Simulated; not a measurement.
A distorted cell of PbS (rock salt):

```
PbS
1.0
    0.00000     6.00905     6.00905
    3.00453     3.00453     6.00905
    3.00453     3.00453     0.00000
Pb S
2 2
Cartesian
  0.00000   0.15000   0.00000
  3.00453   5.85905   9.01358
  3.00453   9.02663   9.01358
  3.00453   5.99600   6.00905
```

Method: PBE (plane waves to 420 eV, PAW, scalar-relativistic). k mesh 10×10×10 (Γ-centred), Fermi-Dirac smearing 0.05 eV. Compression counts positive. PbS was relaxed with its symmetry unable to fall. Spin-orbit coupling is left out, though Pb is heavy. The relaxation of PbS began in Pnma and ended in this group.

Problem. Predict the force on every atom, in eV/Å.

Solution. 
```
atom     Fx      Fy     Fz
----  -----  ------  -----
Pb1   0.000  -0.200  0.000
Pb2   0.000   0.200  0.000
S3    0.000  -0.047  0.000
S4    0.000   0.047  0.000
```

Problem. Give the stress tensor in GPa and the pressure.

Solution. 
```
   0.04     0.00     0.00
   0.00     1.10     0.00
   0.00     0.00     0.28
```
The pressure, a third of the trace, is 0.47 GPa.

(For displaced atoms, the force is minus the slope of the energy, and its curvature is a force constant, which sets phonon frequencies.)
